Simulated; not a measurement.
# CmTe (WC-type structure)

Method: PBE+U (U_eff = 4 eV on Cm 5f), scalar-relativistic; collinear spin; PAW, 420 eV, Γ-centred 8×8×8 mesh, 0.05 eV Gaussian smearing. The datasets are the program's generated set soft_2.

```
CELL_PARAMETERS angstrom
4.18062 0.00000 0.00000
-2.09031 3.62052 0.00000
0.00000 0.00000 4.17393
ATOMIC_POSITIONS crystal
Cm 0.00000 0.00000 0.00000
Te 0.66667 0.33333 0.50000
```

This is a trial structure: such lanthanide and actinide compounds mostly take the rock-salt structure.

The geometry is fixed. Moments are started on Cm in several ways. q is the propagation vector of an order in a doubled cell, in units of this cell's reciprocal vectors; doubled cells take an equivalent mesh or are counted from a ferromagnetic run in the same cell, unless said otherwise. Energies count from the first row, the state in which the cell was relaxed.

The starts:
- ferromagnetic
- no spin polarisation
- antiparallel, q = (0, 0, 1/2)
- antiparallel, q = (0, 1/2, 0)
- antiparallel, q = (0, 1/2, 1/2)

(1) Which start ends lowest?

Answer:

(1) Lowest: ferromagnetic.

```tsv
start	largest typed moment (μB)	ΔE (meV/atom)	gap on the mesh (eV)	P (GPa)	final spin moments (μB)
ferromagnetic	7.93*	0.0	metal	0.0	Cm 7.23; Te -0.05
no spin polarisation	0.00	3066.1	metal	4.1	none
antiparallel, q = (0, 0, 1/2)	7.00*	37.6	metal	-0.1	Cm 7.17, -7.17
antiparallel, q = (0, 1/2, 0)	7.00*	86.1	metal	-0.1	Cm 7.06, -7.06
antiparallel, q = (0, 1/2, 1/2)	7.00*	72.2	0.05	-0.1	Cm 7.08, -7.08
```

A star marks runs that didn't start from the typed moments alone: they went on from the state of an earlier run.

The program noted a lower state or an instability beside: antiparallel, q = (0, 0, 1/2); antiparallel, q = (0, 1/2, 0); antiparallel, q = (0, 1/2, 1/2). The lower rows of the table may be what it saw.

The row without spin polarisation prices the pairing of the open shell's electrons, in one of several fillings that the shell can take under U, not a magnetic ordering energy.

Gaps under about 0.06 eV aren't resolved at this smearing.

Only orders that fit these small cells were tried, so the real crystal's order may be another.

Spin–orbit coupling is left out. Site moments are of spin, integrated over atomic spheres.

A lower state of the open shells can't be excluded.

Cost: 7 of the runs behind this (inputs of 2 to 4 atoms) took 3.9 to 18 s of wall time each (median 8 s), on 2 threads (processor not recorded). For example: PBE+U fixed-volume relaxation (2 atoms), 7.8 s; PBE+U single point (5 runs, 2 to 4 atoms), 3.9 to 18 s each. The times give a sense of scale, and aren't a controlled comparison. The program was a development build.
